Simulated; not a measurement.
In the unnamed program at the PBEsol level (PAW), LiNbO2 in the hexagonal phase (P6_3/mmc; Li on 2a, Nb on 2d, O on 4f) relaxes to a = 2.892 Å, c = 10.393 Å. Li has 6 nearest neighbours from 2.11 Å (octahedral); Nb has 6 nearest neighbours from 2.13 Å (trigonal prismatic); O has 6 nearest neighbours from 2.11 Å (octahedral). Its formation energy from the elements is -2.46 eV/atom, with no fitted shifts.

It is gapped at this level: 1.66 eV (direct). The valence maximum lies at Γ and the conduction minimum at Γ. The screened hybrid HSE06 puts the gap at 2.44 eV. Gap from PBEsol with spin–orbit coupling: 1.61 eV. The hole mass is 0.48, 0.48, 2.0 mₑ (principal values).

The bulk modulus is 155 GPa. The relaxed-ion elastic constants in GPa are C11 = 444, C12 = 120, C13 = 43.5, C33 = 253, C44 = 62.2. The elastic constants imply a Debye temperature near 673 K. Perturbation theory gives ε∞ = 10.9 (xx = yy), 3.86 (zz). Born charges are Li +1.32, Nb +2.15, O -1.74 e.

The first step of the workflow began from a Materials Project structure, measured or hypothetical; the Crystallography Open Database files this formula in space group No. 194, but the cells were not matched. Whether it is the stable phase at ambient conditions was not checked. The cell was relaxed with PBEsol under the symmetry of its start; its stability against distortions is not shown here. No spin polarisation was allowed. The references are the lowest solids computed at this level, not always the standard phases (solids in place of the gases). Scalar-relativistic: spin–orbit coupling is off unless named, which matters more the heavier the elements.

Potentials: the later of the program's two PAW sets.
